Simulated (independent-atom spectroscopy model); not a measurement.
Calculated thin-foil intensities (RBEB ionisation, xraylib yields and rates) for an ideal detector. Only a fixed set of main lines is modelled (Kα, Kβ; from Sc Lℓ, Lη, Lα, Lβ1-4,6,15, Lγ1-3; from Gd Mα and Mβ, which are rough), and Siegbahn partners within 80 eV are merged at their weighted mean. Lines under 0.5 % are left out. Conditions: 120 keV beam, spectrum up to 40 keV.

Task: Which composition gives this spectrum?

| energy (keV) | relative intensity |
| --- | --- |
| 0.811 | 6.2 |
| 0.831 | 1.5 |
| 0.930 | 100.0 |
| 0.949 | 25.7 |
| 1.023 | 5.0 |
| 3.045 | 3.5 |
| 3.272 | 1.1 |
| 3.443 | 93.8 |
| 3.663 | 39.6 |
| 3.734 | 16.5 |
| 3.792 | 0.71 |
| 3.905 | 11.1 |
| 4.132 | 4.8 |
| 4.376 | 3.3 |
| 5.177 | 3.6 |
| 5.817 | 1.1 |
| 5.843 | 88.5 |
| 6.438 | 5.8 |
| 6.457 | 39.0 |
| 6.571 | 8.4 |
| 6.617 | 0.84 |
| 6.844 | 14.8 |
| 7.484 | 6.7 |
| 7.784 | 3.4 |
| 8.041 | 86.6 |
| 8.905 | 11.6 |
| 25.044 | 7.5 |
| 25.271 | 14.1 |
| 28.471 | 4.0 |
| 29.111 | 0.74 |

In this model the signal per atom, relative to the largest, is 1.00 for the peak at 0.930, 0.938 for the peak at 3.443, 0.885 for the peak at 5.843.

A. Eu₃Cu₈Sn₄
B. EuCu₂Sn₂
C. EuCuSn
D. EuCuSn₂

Result: C. Assignments: 0.811 Cu Lℓ, 0.831 Cu Lη, 0.930 Cu Lα1,2, 0.949 Cu Lβ1, 1.023 Cu Lβ3,4, 3.045 Sn Lℓ, 3.272 Sn Lη, 3.443 Sn Lα1,2, 3.663 Sn Lβ1, 3.734 Sn Lβ3,4, 3.792 Sn Lβ6, 3.905 Sn Lβ2,15, 4.132 Sn Lγ1, 4.376 Sn Lγ2,3, 5.177 Eu Lℓ, 5.817 Eu Lη, 5.843 Eu Lα1,2, 6.438 Eu Lβ4, 6.457 Eu Lβ1, 6.571 Eu Lβ3, 6.617 Eu Lβ6, 6.844 Eu Lβ2,15, 7.484 Eu Lγ1, 7.784 Eu Lγ2,3, 8.041 Cu Kα1,2, 8.905 Cu Kβ1,3, 25.044 Sn Kα2, 25.271 Sn Kα1, 28.471 Sn Kβ1,3, 29.111 Sn Kβ2. Intensity over signal per atom gives Cu 100.0/1.00 ≈ 100, Sn 93.8/0.938 ≈ 100, Eu 88.5/0.885 ≈ 100, in the ratio 1 : 1 : 1.
